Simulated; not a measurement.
LiF (rock salt, Fm-3m) under volume change, HSE06 (plane waves, PAW), scaled uniformly.

| V (Å³/atom) | E − E(relaxed) (meV/atom) | P (GPa) | gap on the k-mesh (eV) |
|---|---|---|---|
| 7.338 | … | … | … |
| 7.580 | 7.5 | 5.20 | 12.14 |
| 7.822 | 1.8 | 2.40 | 11.82 |
| 8.064 | 0.0 | 0.01 | 11.52 |
| 8.306 | … | … | … |
| 8.548 | 6.0 | -3.78 | 10.98 |
| 8.790 | 12.9 | -5.29 | 10.73 |

Task: Fill in the missing entries.

Result: 
- 7.338, E − E(relaxed) (meV/atom): 17.7
- 7.338, P (GPa): 8.48
- 7.338, gap on the k-mesh (eV): 12.49
- 8.306, E − E(relaxed) (meV/atom): 1.6
- 8.306, P (GPa): -2.03
- 8.306, gap on the k-mesh (eV): 11.24

Task: What does a third-order Birch–Murnaghan fit give for V₀, B₀ and B′?

Result: V₀ = 8.07 Å³/atom, B₀ = 73.5 GPa, B′ = 4.2.

Task: How does the gap respond to pressure near equilibrium?

Result: dE_g/d ln V ≈ -9.7 eV, so dE_g/dP = −(dE_g/d ln V)/B₀ ≈ 130 meV/GPa (for the gap sampled on this mesh).

Symmetry was held in the HSE06 relaxation.

Potentials: the later of the program's two PAW sets.
